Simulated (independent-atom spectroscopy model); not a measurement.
# X-ray reflectivity of InSb / SiO₂

Model calculation of the specular X-ray reflectivity by Parratt recursion with Névot-Croce roughness and Henke factors; no beam divergence or background; θ is the grazing angle of incidence, not 2θ. Photon energy 17479.3 eV; layers from the top.

```
layer  density (g/cm³)  thickness (nm)  roughness of its top (nm)
 InSb             5.17            9.82                       0.28
 SiO₂              2.2       substrate                       0.53
```

```csv
θ (°),log₁₀ R
0.1,-0.06
0.15,-0.51
0.2,-1.37
0.25,-2.68
0.3,-2.32
0.35,-2.46
0.4,-3.10
0.45,-3.65
0.5,-3.31
0.55,-3.40
0.6,-3.92
0.65,-4.30
0.7,-4.03
0.75,-4.09
0.8,-4.49
0.85,-4.80
0.9,-4.63
0.95,-4.67
1,-4.97
1.05,-5.23
1.1,-5.16
1.15,-5.19
1.2,-5.41
1.25,-5.62
1.3,-5.63
1.35,-5.67
1.4,-5.84
1.45,-6.01
1.5,-6.08
1.55,-6.13
1.6,-6.27
1.65,-6.41
1.7,-6.50
1.75,-6.58
1.8,-6.70
1.85,-6.83
1.9,-6.93
1.95,-7.02
2,-7.13
2.05,-7.25
2.1,-7.36
2.15,-7.46
2.2,-7.57
2.25,-7.69
2.3,-7.80
2.35,-7.91
2.4,-8.02
2.45,-8.14
2.5,-8.26
2.55,-8.37
2.6,-8.49
2.65,-8.61
2.7,-8.73
2.75,-8.85
2.8,-8.97
```

The reflectivity stays below one half from 0.15° on. Away from its ends the grid shows 5 minima deeper than 0.02 in log₁₀ R, and log₁₀ R is -9.0 at 2.8°.
